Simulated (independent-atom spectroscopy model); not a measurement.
# Data sheet for RbLaTa₂O₇ from an independent-atom model

Density 6.702 g/cm³ (from a DFT-relaxed cell); formula mass 698 g/mol; mass fractions Rb 12.2 %, La 19.9 %, Ta 51.8 %, O 16.0 %.

**Photoelectron survey.** Simulated without chemical shifts from Dirac-Slater cross sections, dipole angular factors and TPP-2M paths; analyser transmission is flat. The TPP-2M gap parameter is set to 0, which shortens the paths if the solid is an insulator. Listed are full shells bound by more than 14 eV, with kinetic energy above 150 eV and area above 1 % of the strongest (a doublet is listed only if both partners pass the cuts on binding and kinetic energy, and then whole if its stronger partner passes 1 %); Auger lines and the 2s levels of N, O and F are left out, and shallow levels are bands in real solids.

Conditions: photon energy 1486.7 eV, 54.7° between source and analyser.

Peaks as binding energy (eV) (assignment, relative intensity): 15.3 (Rb 4p3/2, 2.5), 16.3 (Rb 4p1/2, 1.3), 16.8 (La 5p3/2, 2.8), 19.3 (La 5p1/2, 1.4), 21.6 (Ta 4f7/2, 57.8), 23.5 (Ta 4f5/2, 45.5), 30.5 (Rb 4s, 1.5), 32.7 (Ta 5p3/2, 9.1), 34.3 (La 5s, 1.4), 42.2 (Ta 5p1/2, 4.2), 69.7 (Ta 5s, 4.3), 102.5 (La 4d5/2, 22.2), 105.3 (La 4d3/2, 15.4), 112.0 (Rb 3d5/2, 14.4), 113.0 (Rb 3d3/2, 9.9), 196.0 (La 4p3/2, 15.9), 205.8 (La 4p1/2, 7.7), 226.4 (Ta 4d5/2, 100.0), 237.9 (Ta 4d3/2, 68.8), 239.1 (Rb 3p3/2, 21.6), 248.7 (Rb 3p1/2, 11.1), 274.7 (La 4s, 6.2), 326.7 (Rb 3s, 9.1), 400.9 (Ta 4p3/2, 49.0), 463.4 (Ta 4p1/2, 19.3), 532.0 (O 1s, 89.5), 563.4 (Ta 4s, 15.6), 836.0 (La 3d5/2, 91.0), 853.0 (La 3d3/2, 61.8), 1128.0 (La 3p3/2, 27.3), 1209.0 (La 3p1/2, 10.6).

**X-ray optical constants.** With n = 1 − δ + iβ, δ and β are computed by summing Henke factors over the formula unit; they are rough near edges. The attenuation length counts photoabsorption alone, and no critical angle is given where β exceeds 0.3 δ.

```
hν (eV)          δ          β  attenuation length (μm)  critical angle (°)
  91.84  3.261e-02  1.777e-02                   0.0605                   –
  676.8  1.594e-03  7.351e-04                    0.198                   –
    870  1.004e-03  4.884e-04                    0.232                   –
 1253.6  5.472e-04  1.675e-04                    0.470                   –
 2984.3  1.233e-04  3.088e-05                     1.07               0.900
 5414.7  3.747e-05  3.779e-06                     4.82               0.496
   5760  3.339e-05  3.883e-06                     4.41               0.468
 8047.8  1.745e-05  1.388e-06                     8.83               0.338
17479.3  3.833e-06  2.445e-07                     23.1               0.159
  22300  2.365e-06  1.000e-07                     44.2               0.125
  24600  1.942e-06  6.946e-08                     57.7               0.113
```

The total electron density is 1.71 per Å³.

**X-ray fluorescence.** Calculated with the Sherman equation for a thick sample under monochromatic light: primary fluorescence only, ideal detector. Only a fixed set of main lines is modelled (Kα, Kβ; from Sc Lℓ, Lη, Lα, Lβ1-4,6,15, Lγ1-3; from Gd Mα and Mβ, which are rough), and Siegbahn partners within 80 eV are merged at their weighted mean. Lines under 1 keV or 0.3 % are left out.

Conditions: 17.479 keV photons, incidence 90°, take-off 30° from the surface.

```
energy (keV)  assignment  relative intensity  depth (μm)
       1.709    Ta Mα1,2                 1.2        0.46
       1.766       Ta Mβ                0.34        0.37
       4.649    La Lα1,2                 1.9         1.5
       5.042      La Lβ1                 1.3         1.8
       5.143      La Lβ3                0.47         1.9
       5.384   La Lβ2,15                0.43         2.1
       7.173       Ta Lℓ                 2.1         2.9
       8.140    Ta Lα1,2                58.6         3.8
       8.428       Ta Lη                 1.1         4.1
       9.213      Ta Lβ4                 7.7         4.9
       9.316      Ta Lβ6                0.85         5.1
       9.343      Ta Lβ1                48.9         5.1
       9.488      Ta Lβ3                10.3         5.2
       9.651   Ta Lβ2,15                14.6         5.4
      10.895      Ta Lγ1                 7.8         4.4
      11.251    Ta Lγ2,3                 3.5         3.9
      13.375    Rb Kα1,2               100.0         5.1
      14.958    Rb Kβ1,3                19.3         6.3
      15.185      Rb Kβ2                 2.3         6.4
```

The depth is the 1/e sampling depth of each line in this geometry.
